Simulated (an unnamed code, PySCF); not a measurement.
Question: A design asks for dipole moment 0.97 to 1.3 D (PBE/def2-TZVPD, PySCF); atomisation energy 300 to 420 kcal/mol (CCSD(T)/CBS(cc-pV(Q+d)Z,cc-pV(5+d)Z) + [CCSDT(Q) - CCSD(T)]/cc-pV(D+d)Z + core + X2C, the unnamed code); highest occupied level -10 to -7.5 eV (PBE0/def2-TZVPD, PySCF). Which of the computed substances qualify?

Answer: One answer among several that fit: 

```json
[
 {"substance": "H2Cl2Si (SMILES Cl[SiH2]Cl)", "dipole moment": "1.15 D", "atomisation energy": "357.3 kcal/mol", "highest occupied level": "-9.15 eV", "conditions": "gas phase, geometry B3LYP-D3(BJ)/def2-TZVP; electronic, to ground-state atoms. No spin-orbit coupling"}
]
```

Stability and synthesis are not judged here.
